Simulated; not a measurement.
**Question.** Te2Rh in space group P-3m1 (No. 164; Rh on 1a, Te on 2d) is relaxed with plane-wave PAW PBE. What lattice parameters of the conventional cell result?

**Answer.** a = 3.964 Å, c = 5.498 Å.

**Question.** Give the free coordinates with the occupied sites.

**Answer.** In one choice of origin and axes:

```json
[
 {"atom": "Rh", "site": "1a", "symmetry": "-3m.", "x": "0.0000", "y": "0.0000", "z": "0.0000"},
 {"atom": "Te", "site": "2d", "symmetry": "3m.", "x": "0.3333", "y": "0.6667", "z": "0.2494"}
]
```

**Question.** Is it a metal or does it have a gap at this level?

**Answer.** No gap at this level.

The workflow started from an entry of the Crystallography Open Database (COD), which files this formula under 2 space groups. Its standing as an ambient phase is unchecked. The cell was relaxed with PBE under the symmetry of its start; whether a distortion lowers the energy is not shown. No spin polarisation was allowed. A crystal of weakly bound layers computed without a dispersion correction: the cell and the soft elastic constants depend strongly on that. With an odd number of electrons in the cell and no spin polarisation, the count alone makes it a metal. Scalar-relativistic: spin–orbit coupling is off unless named, which matters more the heavier the elements.

Potentials: the later of the program's two PAW sets.
